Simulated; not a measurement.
CaF2 in space group Pnma (No. 62; Ca on 4c, F on 4c, F on 4c) at seven volumes, r²SCAN (plane waves, PAW), shape and atoms relaxed at each. One row is withheld.

```csv
V (Å³/atom),P (GPa),gap on the k-mesh (eV)
11.165,10.37,8.99
11.533,6.25,8.92
11.901,2.82,8.86
12.269,0.00,8.73
12.637,-2.28,8.50
13.006,-4.04,8.28
13.374,?,?
```

Q: Fit the shown pressures and predict the withheld one.

A: P = (3/2)B₀(x^(7/2) − x^(5/2))[1 + (3/4)(B′ − 4)(x − 1)] with x = (V₀/V)^(2/3). Least squares on the six rows gives V₀ = 12.273 Å³/atom, B₀ = 83.3 GPa, B′ = 5.88. At V = 13.374, x = 0.9443 and P = -5.55 GPa. The run itself gave -5.33 GPa.

Q: Do the same for the gap.

A: A parabola in y = ln(V/V₀) gives E_g = 8.71 + (-5.7)y + (-30)y² eV; at y = 0.0859 that is 8.00 eV. The run gave 8.07 eV, so this parabola bends too much beyond the fitted range. The gap falls slowly up to about V₀, then faster and almost evenly; the band edges may move to other bands or points there, which these rows alone do not settle.

The first step of the workflow began from a Materials Project structure, measured or hypothetical; the Crystallography Open Database copy checked does not list it. It is not the phase usual at ambient conditions (space group No. 225). Symmetry was held in the r²SCAN relaxation; whether a distortion lowers the energy is not shown.

Potentials: the later of the program's two PAW sets.
